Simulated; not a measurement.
MgCdTe$_{2}$ in space group P-4m2 (No. 115; Mg on 1c, Cd on 1a, Te on 2g) at seven volumes, PBEsol (plane waves, PAW), shape and atoms relaxed at each. One row is withheld.

```json
[
 {"V (Å³/atom)": "30.711", "P (GPa)": "4.48", "gap on the k-mesh (eV)": "1.75"},
 {"V (Å³/atom)": "31.724", "P (GPa)": "2.74", "gap on the k-mesh (eV)": "1.64"},
 {"V (Å³/atom)": "32.736", "P (GPa)": "1.26", "gap on the k-mesh (eV)": "1.53"},
 {"V (Å³/atom)": "33.749", "P (GPa)": "0.00", "gap on the k-mesh (eV)": "1.43"},
 {"V (Å³/atom)": "34.761", "P (GPa)": "-1.06", "gap on the k-mesh (eV)": "1.33"},
 {"V (Å³/atom)": "35.774", "P (GPa)": "?", "gap on the k-mesh (eV)": "?"},
 {"V (Å³/atom)": "36.786", "P (GPa)": "-2.74", "gap on the k-mesh (eV)": "1.14"}
]
```

### Question
Fit the shown pressures and predict the withheld one.

### Answer
Third-order Birch–Murnaghan: P = (3/2)B₀(x^(7/2) − x^(5/2))[1 + (3/4)(B′ − 4)(x − 1)] with x = (V₀/V)^(2/3). Least squares on the six rows gives V₀ = 33.753 Å³/atom, B₀ = 38.49 GPa, B′ = 4.42. At V = 35.774, x = 0.9620 and P = -1.97 GPa. The run itself gave -1.97 GPa.

### Question
Do the same for the gap.

### Answer
A parabola in y = ln(V/V₀) gives E_g = 1.43 + (-3.4)y + (0)y² eV; at y = 0.0582 that is 1.23 eV. The run gave 1.23 eV.

The first step of the workflow began from a Materials Project structure, measured or hypothetical; the Crystallography Open Database copy checked does not list it. With Mg and Cd taken as one species the cell has the higher symmetry F-43m, so it may be an ordered model of a mixed-site phase. Whether it is the stable phase at ambient conditions was not checked. The PBEsol relaxation kept the symmetry of its start; whether a distortion lowers the energy is not shown. Scalar-relativistic: spin–orbit coupling is off unless named, which matters more the heavier the elements.

Potentials: the later of the program's two PAW sets.
